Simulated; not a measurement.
Si (P6_3/mmc), relaxed and computed with several functionals (plane waves, PAW).

```
functional  a (Å)  c (Å)  V (Å³/atom)  gap (eV)  B₀ by P(V) fit (GPa)  K_Hill (GPa)  G_Hill (GPa)  Θ_D (K)
----------  -----  -----  -----------  --------  --------------------  ------------  ------------  -------
PBEsol      3.825  6.324        20.04      0.29                  93.6          93.8          60.4      619
PBE+D3(BJ)    ___    ___          ___       ___                   ___           ___           ___      ___
PBE         3.852  6.365        20.45      0.45                  88.5          88.8          61.4      625
```

### Question
Fill in the missing entries.

### Answer

- PBE+D3(BJ), a (Å): 3.817
- PBE+D3(BJ), c (Å): 6.312
- PBE+D3(BJ), V (Å³/atom): 19.91
- PBE+D3(BJ), gap (eV): 0.39
- PBE+D3(BJ), B₀ by P(V) fit (GPa): 90.0
- PBE+D3(BJ), K_Hill (GPa): 94.4
- PBE+D3(BJ), G_Hill (GPa): 62.3
- PBE+D3(BJ), Θ_D (K): 627

Not the usual ambient phase: Si, P6_3/mmc (Si on 4f). All cells were relaxed under the symmetry of their starts (and spin orders); stability against distortions was not tested throughout.

Potentials: the later of the program's two PAW sets.

The program is a plane-wave DFT code.
